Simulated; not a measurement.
SnP and ZnP: one element swapped

```
Sn P
1.0
     0.00000    2.75350    2.75350
     2.75350    0.00000    2.75350
     2.75350    2.75350    0.00000
Sn P
1 1
Cartesian
  0.0000 0.0000 0.0000
  2.7535 2.7535 2.7535
```

All energies were calculated with an electronic-structure code (PBE; 420 eV; 11×11×11 Γ-centred mesh; fermi-dirac occupations of width 0.148 eV). Spin: none. Single points at fixed atoms.

Now every Sn is replaced by Zn on the same fractional sites, and the cell goes from 20.88 to 15.77 Å³ an atom (a = 3.546 Å, b = 3.546 Å, c = 3.546 Å, α = 60.00°, β = 60.00°, γ = 60.00°; 12×12×12 Γ-centred mesh, fermi-dirac occupations of width 0.100 eV).

**Question.** What changes?

**Answer.** The runs give:

```json
{"quantity": "pressure (GPa)", "SnP": "3.8", "ZnP": "2.8"}
{"quantity": "formation energy (eV/atom)", "SnP": "-0.012", "ZnP": "0.138"}
```

Mean Bader charges in e: Sn +0.88 becomes Zn +0.59; P -0.88 → -0.59. Zn is less electronegative than Sn (Pauling 1.65 against 1.96); its site ends 0.29 e more negative, though valence and size count here beside electronegativity; the P atoms balance it. Neither shows a clear gap on its mesh. At these unrelaxed cells the formation energy of SnP is the lower, by 0.15 eV an atom.

Origins: SnP, a known structure type with other elements put in, at an estimated volume; ZnP, a known structure type with other elements put in, at an estimated volume. An invented cell need not be a known compound.

Caveats: atoms and cells are not relaxed; pressure is positive in compression; a dash marks a value that doesn't apply or isn't given.

Cost: of two timed runs behind this (inputs of 2 atoms), the shorter needed 9.3 s of wall time and the longer 18 s, on one thread (processor not recorded). The program was a development build.
